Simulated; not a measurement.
### Question
GaAs (wurtzite, P6_3mc) is relaxed with plane-wave PAW HSE06. What lattice parameters of the conventional cell result?

### Answer
a = 4.007 Å, c = 6.599 Å.

### Question
Give the free coordinates with the occupied sites.

### Answer
In one choice of origin and axes:

| atom | site | symmetry | x | y | z |
|---|---|---|---|---|---|
| Ga | 2b | 3m. | 0.6667 | 0.3333 | 0.4999 |
| As | 2b | 3m. | 0.3333 | 0.6667 | 0.3741 |

### Question
Is it a metal or does it have a gap at this level?

### Answer
A gap of 1.29 eV, direct.

The first step of the workflow began from a Materials Project structure, measured or hypothetical; the Crystallography Open Database copy checked does not list it. It is not the phase usual at ambient conditions (space group No. 216). Symmetry was held in the HSE06 relaxation; whether a distortion lowers the energy is not shown. The hybrid was solved on a coarse mesh, the path and, where they were found, the r²SCAN edge points; its band edges are the extreme levels among these. Scalar-relativistic: spin–orbit coupling is off unless named, which matters more the heavier the elements.

Potentials: the earlier of the program's two PAW sets. The files were generated under PBE; for other functionals the program regenerates the frozen cores, and for LDA and PBEsol the local potential too.
